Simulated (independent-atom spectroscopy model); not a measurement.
# X-ray reflectivity of Hf / AlN / CeO₂ / CuO / Si

Simulated: specular X-ray reflectivity by Parratt recursion with Névot-Croce roughness and Henke factors; no beam divergence or background; θ is the grazing angle of incidence, not 2θ. Photon energy 8047.8 eV; layers from the top.

```
layer  density (g/cm³)  thickness (nm)  roughness of its top (nm)
   Hf            12.49            3.96                       0.84
  AlN             3.07            21.1                        0.4
 CeO₂             6.32            25.2                       0.41
  CuO             6.02            2.57                       0.86
   Si             2.33       substrate                       0.29
```

(θ (°), log₁₀ R): (0.070, -0.01), (0.090, -0.02), (0.110, -0.02), (0.130, -0.03), (0.150, -0.03), (0.170, -0.04), (0.190, -0.04), (0.210, -0.05), (0.230, -0.06), (0.250, -0.08), (0.270, -0.13), (0.290, -0.83), (0.310, -0.14), (0.330, -0.20), (0.350, -0.45), (0.370, -0.72), (0.390, -0.73), (0.410, -0.53), (0.430, -0.53), (0.450, -0.64), (0.470, -0.71), (0.490, -0.84), (0.510, -1.09), (0.530, -1.09), (0.550, -0.99), (0.570, -1.04), (0.590, -1.09), (0.610, -1.08), (0.630, -1.16), (0.650, -1.41), (0.670, -1.59), (0.690, -1.54), (0.710, -1.59), (0.730, -1.71), (0.750, -1.65), (0.770, -1.58), (0.790, -1.69), (0.810, -1.99), (0.830, -2.17), (0.850, -2.14), (0.870, -2.30), (0.890, -2.59), (0.910, -2.43), (0.930, -2.24), (0.950, -2.31), (0.970, -2.65), (0.990, -2.95), (1.010, -2.88), (1.030, -3.01), (1.050, -3.74)

The reflectivity stays below one half from 0.35° on. Away from its ends the grid shows 8 minima deeper than 0.02 in log₁₀ R, and log₁₀ R is -3.7 at 1.05°.
